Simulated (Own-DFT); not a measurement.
# Energy and forces against displacement in twinned zincblende GaAs, 48 atoms (As24Ga24)

All numbers below are calculated, not measured. The program, named Own-DFT, is a retired in-house plane-wave density functional code that no person has reviewed. Each row is one single-point run on a periodic cell that was not relaxed, without spin or spin-orbit coupling.

Settings of every run: PBE; PseudoDojo norm-conserving scalar-relativistic files; cutoff 42 hartree; 4 x 4 x 2 k mesh centred on Gamma; Fermi-Dirac smearing of 0.1 eV.

Known limits: forces on such cells moved up to 12 meV/angstrom on a denser k mesh; stress not checked against mesh or cutoff.

Cell vectors in Å: (5.653, -5.653, 0.000); (0.000, 5.653, -5.653); (11.307, 11.307, 11.307). In each run every atom was moved at random and independently from its ideal site; u is the rms move along one axis. E is the free energy for each atom above the fitted value at u = 0, and F the rms of the force components.

```
run,u (Å),E (meV/atom),F (eV/Å),largest force (eV/Å),P (GPa)
1,0.0298,13.5,0.391,1.50,3.58
2,0.0315,14.3,0.404,1.27,3.58
3,0.0317,16.4,0.434,1.42,3.62
4,0.0569,?,?,?,?
5,0.0598,45.7,0.702,1.99,3.95
6,0.0974,149.3,1.380,5.77,5.36
7,0.0979,159.3,1.396,5.58,5.58
8,0.1053,159.1,1.365,4.52,5.35
```

## Worked fit

For small independent moves the energy grows as E = (3/2) K u², with K the mean stiffness felt by one atom. The runs with u up to 0.11 Å give K = 10.0 ± 0.5 eV/Å², with residuals divided by u² + 0.0006 Å², since the noise grows with the moves. The scatter is 3.9 meV/atom at u = 0.05 Å. The forces follow F = G u with G = 13.3 eV/Å²; no force at u = 0 is resolved. G exceeds K because the moves of its neighbours add to the force on an atom, and stiffness differs between atoms. The pressure follows P = 3.38 + 201 u² GPa: at fixed volume, shortened bonds push harder than stretched ones pull.

## Withheld run

Question: what energy and rms force should run 4 give?

The fit gives 49 ± 5 meV/atom and about 0.76 eV/Å. The calculation gave 49.4 meV/atom and 0.733 eV/Å.
